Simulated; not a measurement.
NiGe2: balancing the decomposition

Computed with DFT PBE, scalar-relativistic, plane waves, PAW. Settings: cutoff 420 eV, Γ-centred meshes spaced at most about 0.3 Å⁻¹, and about 0.25 Å⁻¹ or finer for metals (2π included), Gaussian smearing. No spin polarisation.

Formation energies are uncorrected and refer to the elements' standard structures at the same level.

Temperature and zero-point effects are left out.

A trial structure of NiGe2 (reached from: BaSi2 type (P6/mmm); relaxed: space group P6/mmm (No. 191), a = 4.527 Å, c = 2.643 Å) has a formation energy of 0.363 eV/atom. It holds Ge–Ge bonds in all directions (shortest 2.61 Å). At its composition the lowest mixture among the elements and 8 reference phases computed alike (others may be missing) consists of these:

```json
{"phase": "Ge (solid)", "source": "element", "ΔE_f (eV/atom)": "-0.003"}
{"phase": "NiGe (Pnma)", "source": "Materials Project", "ΔE_f (eV/atom)": "-0.306"}
```

The lowest database cell of Ge (-0.003) lies slightly below the reference, hence the non-zero entry.

Q: Write the balanced decomposition and find its energy per atom, per formula unit and per mole of formula units.

A: Balancing Ni and Ge gives NiGe2 → Ge + NiGe. The left side holds 3 atoms, and the products take 1/3 (Ge) and 2/3 (NiGe) of them. The mixture therefore lies at 1/3 × (-0.003) + 2/3 × (-0.306) = -0.205 eV/atom. The reaction energy is -0.205 − (0.363) = -0.568 eV/atom. Times 3 atoms that is -1.704 eV per NiGe2, and times 96.485 it is -164 kJ per mole of NiGe2. Decomposition is downhill, so the trial structure is unstable against this mixture.
